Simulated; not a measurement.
Q: Each is relaxed and computed with r²SCAN (plane waves, PAW). Which is the only one with a gap?
A. SiNi3, Cu3Au type
B. Si2Ni, fluorite or antifluorite type
C. NiO, nearly rock salt
D. YSiNi, Pnma (Y on 4c, Si on 4c, Ni on 4c)

A: C, NiO, nearly rock salt. NiO: gap 2.39 eV (indirect); SiNi3: metal; Si2Ni: metal; YSiNi: metal. Spin orders computed, not proven ground states: NiO, nearly rock salt antiferromagnetic. Standing as an ambient phase not checked: YSiNi, Pnma (Y on 4c, Si on 4c, Ni on 4c). Perhaps ordered models of mixed-site phases: YSiNi, Pnma (Y on 4c, Si on 4c, Ni on 4c). All cells were relaxed under the symmetry of their starts (and spin orders); stability against distortions was not tested throughout. Rows with no word on spin ran without spin polarisation. No Hubbard U is applied. Scalar-relativistic: spin–orbit coupling is off unless named, which matters more the heavier the elements.

Potentials: the earlier of the program's two PAW sets. The files were generated under PBE; for other functionals the program regenerates the frozen cores, and for LDA and PBEsol the local potential too.
